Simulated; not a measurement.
The cell whose phonons are given is a generated cell of PtSe2: the first start was made by placing the elements on the sites of a structure type, and the end was not matched to a known phase here, so it may be hypothetical. Known forms of PtSe2 include space group No. 164.

Phonons of a relaxed structure of PtSe₂ by density-functional perturbation theory (low response-accuracy setting, no LO–TO term) at the zone centre. Level of theory: PBEsol (plane waves to 420 eV, PAW, scalar-relativistic). Γ-centred k-mesh 6×6×10, Fermi–Dirac smearing 0.05 eV. The values are rounded to 5 cm⁻¹; in metals and narrow-gap cells they move by 10 % and more with mesh and smearing.

```
CELL_PARAMETERS angstrom
      7.15404     0.00000     0.00000
     -3.57702     6.19558     0.00000
      0.00000     0.00000     3.69897
ATOMIC_POSITIONS crystal
  Se 0.24791 0.00000 0.00000
  Se 0.00000 0.24791 0.00000
  Se 0.75209 0.75209 0.00000
  Se 0.54426 0.00000 0.50000
  Se 0.00000 0.54426 0.50000
  Se 0.45574 0.45574 0.50000
  Pt 0.00000 0.00000 0.50000
  Pt 0.33333 0.66667 0.00000
  Pt 0.66667 0.33333 0.00000
```

Space group P-62m (No. 189), AFLOW prototype A2B_hP9_189_fg_bc (C22, as in Fe2P).

**Question.** Is this structure dynamically stable at those wavevectors?

**Answer.** It is dynamically unstable: imaginary modes at Γ (120i cm⁻¹).

**Question.** Give the phonon wavenumbers.

**Answer.** 
```tsv
q	wavenumbers (cm⁻¹; i marks imaginary)
Γ	120i, 70i (×2), 15i (×2), 10i (×2), 0 (×3), 5, 20, 50 (×2), 75 (×2), 80 (×2), 85, 100, 130 (×2), 145 (×2), 160 (×2), 195
```

**Question.** The atoms are displaced along the most unstable mode at Γ (largest move 0.15 Å) and cell and atoms are relaxed. What results?

**Answer.** The pattern moves Se by 0.85, Pt by 1.00 (largest amplitude of each element, relative to the largest of all) and lowers the symmetry to P31m (No. 157) in a cell of 9 atoms. On relaxation it does not go back: it reaches P-3m1 (No. 164), CdI2 type, 0.59 eV/atom below the parent; volume +9.0 %.

Space group P-3m1 (No. 164); a = 3.761 Å, b = 3.761 Å, c = 4.861 Å, α = 90.00°, β = 90.00°, γ = 120.00°

```tsv
atom	site	symmetry	x	y	z
Se	2d	3m.	0.6667	0.3333	0.2608
Pt	1a	-3m.	0.0000	0.0000	0.0000
```

No spin polarisation in the result.
